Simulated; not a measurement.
**Property card for Nb$_{2}$O$_{5}$**

Nb2O5:
```
CELL_PARAMETERS angstrom
      6.39280     2.44336     0.00000
     -6.39280     2.44336     0.00000
     -1.37768     0.00000     5.37896
ATOMIC_POSITIONS crystal
  Nb 0.10079 0.38205 0.24566
  Nb 0.89921 0.61795 0.75434
  Nb 0.38205 0.10079 0.25434
  Nb 0.61795 0.89921 0.74566
  O  0.13524 0.72397 0.12798
  O  0.86476 0.27603 0.87202
  O  0.72397 0.13524 0.37202
  O  0.27603 0.86476 0.62798
  O  0.89421 0.89421 0.75000
  O  0.10579 0.10579 0.25000
  O  0.55862 0.33725 0.97653
  O  0.44138 0.66275 0.02347
  O  0.33725 0.55862 0.52347
  O  0.66275 0.44138 0.47653
```

Space group C2/c (No. 15); conventional cell a = 12.7856 Å, b = 4.8867 Å, c = 5.5526 Å, α = 90.00°, β = 104.37°, γ = 90.00°.

Method: PBEsol in a plane-wave PAW code. The cell and atoms are relaxed at this level. Other levels are named where they apply.

### Cell and energy

```yaml
volume_per_atom: 12.00 Å³
density: 5.25 g/cm³
Formation energy from the elements (no fitted shifts): -2.65 eV/atom
```

### Electronic structure

```yaml
band_gap: 2.60 eV (indirect)
valence_band_maximum: off the standard path, at k = (-0.104, 0.104, 0.052) in fractions of the reciprocal vectors
conduction_band_minimum: off the standard path, at k = (0.375, -0.375, -0.359) in fractions of the reciprocal vectors
smallest_direct_gap_on_the_standard_path: 2.77 eV
electron_effective_mass: 0.58, 2.3, 3.0 mₑ (principal values)
Electron effective mass with spin–orbit coupling: 0.58, 2.3, 3.1 mₑ (principal values)
hole_effective_mass: 1.9, 4.6, 5.1 mₑ (principal values)
Hole effective mass with spin–orbit coupling: 1.9, 4.6, 5.1 mₑ (principal values)
HSE06 gap on the PBEsol cell: 4.04 eV
Gap with spin–orbit coupling: 2.60 eV
```

### Mechanics

```yaml
Bulk modulus (Birch–Murnaghan fit): 105 GPa
Pressure derivative B′: 2.3
Elastic constants (relaxed ions, GPa): C11 = 283, C22 = 194, C33 = 167, C12 = 92.8, C13 = 79.7, C23 = 75.0, C44 = 85.4, C55 = 47.9, C66 = 51.6, C15 = -25.9, C25 = -22.1, C35 = -30.7, C46 = -11.7
mechanical_stability: stable (all eigenvalues of C positive)
hill_bulk_and_shear_moduli: 116 and 59.8 GPa
Young's modulus: 153 GPa
Poisson's ratio: 0.28
debye_temperature_from_the_elastic_constants: 489 K
```

### Dielectric response

```yaml
Electronic dielectric constant ε∞ (DFPT): 6.75 (xx), 6.13 (yy), 5.94 (zz)
Static dielectric constant ε0 (ions relaxed, cell fixed): 50.2 (xx), 31.9 (yy), 26.3 (zz)
Born charges (a third of the trace): Nb +7.21, O -3.08 to -2.61 e
```

### Phonons

```yaml
Highest zone-centre frequency (without LO–TO term): 921 cm^-1
zone_centre_stability: no imaginary mode at Γ
dynamical_stability_on_the_path: stable (no imaginary branch)
zero_point_energy: 70.0 meV/atom
Vibrational entropy at 300 K: 18.3 J/(K·mol of atoms)
```

The first step of the workflow began from a Materials Project structure, measured or hypothetical; the Crystallography Open Database files this formula in space group No. 15, but the cells were not matched. Whether it is the stable phase at ambient conditions was not checked. Symmetry was held in the PBEsol relaxation. No spin polarisation was allowed. The references are the lowest solids computed at this level, not always the standard phases (solids in place of the gases). Scalar-relativistic: spin–orbit coupling is off unless named, which matters more the heavier the elements.

Potentials: the earlier of the program's two PAW sets. The files were generated under PBE; for other functionals the program regenerates the frozen cores, and for LDA and PBEsol the local potential too.
